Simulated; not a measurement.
ThH2 in the fluorite structure

Computed with an electronic-structure code (plane waves, PAW, 420 eV cutoff): LDA, scalar-relativistic, no spin polarisation, 10×10×10 k-mesh, Gaussian smearing of 0.05 eV; PAW files: the program's generated set soft_2.

```xyz
3
Lattice="0.0000 2.7132 2.7132 2.7132 0.0000 2.7132 2.7132 2.7132 0.0000" Properties=species:S:1:pos:R:3 pbc="T T T"
Th    0.0000    0.0000    0.0000
H     1.3566    1.3566    1.3566
H     4.0698    4.0698    4.0698
```

The start was a prototype's sites filled with these elements. The Crystallography Open Database lists the compound in space group I4/mmm, so this is a trial structure.

The run above is the reference. The same cell was run again with other input settings; several of them aren't fit for production, so the rows show the settings' effect and aren't properties of the material.

| keys changed | outcome | ΔE (meV/atom) | P (GPa) | gap on the mesh (eV) | cell moment (μB) | largest force component (eV/Å) | SCF iterations | rough core-seconds | new warnings |
| --- | --- | --- | --- | --- | --- | --- | --- | --- | --- |
| none (reference) | converged | 0.0 | -1.2 | metal | – | 0.000 | – | – | – |
| scf.occupations.width: 0.05 → 0.2 | converged | -0.6 | -1.2 | metal | – | 0.000 | 6 | 2.5 | – |
| basis.ecutwfc: 420 → "250 eV"; scf.convergence.dr2_threshold: 1e-08 | converged | 190.8 | -0.8 | metal | – | 0.000 | 6 | 1.6 | cutoff below recommended; stress scf threshold loose |
| hamiltonian.hubbard: {"sites": [{"species": "Th", "l": "f", "u_eff": 1.0}], "double_counting": "fll"} | converged | – | -0.5 | metal | – | 0.000 | 7 | 6 | filled band counts differ across k points |
| basis.ecutwfc: 420 → "400 eV" | converged | 0.7 | -1.2 | metal | – | 0.000 | 6 | 2.5 | cutoff below recommended |
| scf.occupations.width: 0.05 → 0.1; scf.convergence.dr2_threshold: 1e-08 | converged | -0.1 | -1.2 | metal | – | 0.000 | 6 | 2.5 | stress scf threshold loose |
| accuracy: "low" | converged | 0.0 | -1.2 | metal | – | 0.000 | 6 | 2.6 | – |

These changes also left energy (to 0.1 meV/atom), pressure, gap, moment and forces as in the reference: scf.mixing.preconditioner: "none".

ΔE is the energy with the smearing extrapolated to zero. It is left out where the change alters the Hamiltonian or the spin treatment. The varied runs start from atomic densities (corrected by the program's trained start where that serves), with the default search for lower states unless a row changes it.

(1) What happens with these changes: scf.lower_state_search: "standard"; basis.ecutwfc: 420 → "250 eV"?

Answer:

(1) outcome converged, ΔE (meV/atom) 190.8, P (GPa) -0.8, gap on the mesh (eV) metal, largest force component (eV/Å) 0.000, SCF iterations 6, rough core-seconds 1.5, new warnings cutoff below recommended.

Changing scf.mixing.preconditioner only steers the path to self-consistency, so the energy stays within 0.5 meV/atom.

1 further run (cut off, refused for memory, with changed atoms or starts, or in doubt) is left out.

At this volume the pressure is -1.2 GPa; it isn't quite the equilibrium of this level of theory.

Of the reference: Spin–orbit coupling, which matters for such heavy elements, is left out.

Hardware for the timed runs behind this: 4 threads of Arm Neoverse N1. The hosts were shared, and the program was a development build.
